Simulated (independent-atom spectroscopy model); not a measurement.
X-ray reflectivity of ZrN / AlAs / WO₃ / Al₂O₃

Calculated: specular X-ray reflectivity by Parratt recursion with Névot-Croce roughness and Henke factors; no beam divergence or background; θ is the grazing angle of incidence, not 2θ. Photon energy 6930.3 eV; layers from the top.

| layer | density (g/cm³) | thickness (nm) | roughness of its top (nm) |
| --- | --- | --- | --- |
| ZrN | 6.39 | 6.73 | 0.29 |
| AlAs | 3.69 | 5.22 | 0.48 |
| WO₃ | 6.6 | 33.8 | 0.97 |
| Al₂O₃ | 3.95 | substrate | 0.48 |

| θ (°) | log₁₀ R |
| --- | --- |
| 0.07 | -0.01 |
| 0.09 | -0.01 |
| 0.11 | -0.02 |
| 0.13 | -0.02 |
| 0.15 | -0.02 |
| 0.17 | -0.03 |
| 0.19 | -0.03 |
| 0.21 | -0.04 |
| 0.23 | -0.04 |
| 0.25 | -0.05 |
| 0.27 | -0.05 |
| 0.29 | -0.06 |
| 0.31 | -0.08 |
| 0.33 | -0.10 |
| 0.35 | -0.15 |
| 0.37 | -0.28 |
| 0.39 | -0.92 |
| 0.41 | -0.95 |
| 0.43 | -0.91 |
| 0.45 | -0.79 |
| 0.47 | -0.71 |
| 0.49 | -0.81 |
| 0.51 | -0.91 |
| 0.53 | -0.89 |
| 0.55 | -0.91 |
| 0.57 | -1.05 |
| 0.59 | -1.24 |
| 0.61 | -1.32 |
| 0.63 | -1.35 |
| 0.65 | -1.47 |
| 0.67 | -1.73 |
| 0.69 | -2.04 |
| 0.71 | -2.14 |
| 0.73 | -2.18 |
| 0.75 | -2.39 |
| 0.77 | -2.91 |
| 0.79 | -3.10 |
| 0.81 | -2.72 |
| 0.83 | -2.63 |
| 0.85 | -2.80 |

The reflectivity stays below one half from 0.39° on. Away from its ends the grid shows 2 minima deeper than 0.02 in log₁₀ R, and log₁₀ R is -2.8 at 0.85°.
